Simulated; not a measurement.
AlN:
Space group P6₃mc (No. 186); a = 3.107 Å, b = 3.107 Å, c = 4.979 Å, α = 90.00°, β = 90.00°, γ = 120.00°

```json
[
 {"atom": "Al", "site": "2b", "symmetry": "3m.", "x": "0.6667", "y": "0.3333", "z": "0.0034"},
 {"atom": "N", "site": "2b", "symmetry": "3m.", "x": "0.3333", "y": "0.6667", "z": "0.1218"}
]
```

Relaxed at zero pressure with the unnamed program at the r²SCAN level (PAW).

The volume is raised by 6 % and shape and atoms relax at that volume. What pressure results, and how do the axes share the change?

-10.9 GPa; a 1.9 %, b 1.9 %, c 2.2 %; the energy rises by 22 meV/atom.

The gap sampled on the k-mesh is 4.88 eV before. And after?

4.37 eV.

Give the new structure.


Space group P6₃mc (No. 186); a = 3.164 Å, b = 3.164 Å, c = 5.087 Å, α = 90.00°, β = 90.00°, γ = 120.00°

```tsv
atom	site	symmetry	x	y	z
Al	2b	3m.	0.6667	0.3333	0.0031
N	2b	3m.	0.3333	0.6667	0.1221
```

The phase is kept; no other phase was compared at this pressure.

Space group P6_3mc (wurtzite). The r²SCAN relaxation kept the symmetry of its start; phonons on a q-mesh show no instability.

Potentials: the later of the program's two PAW sets.
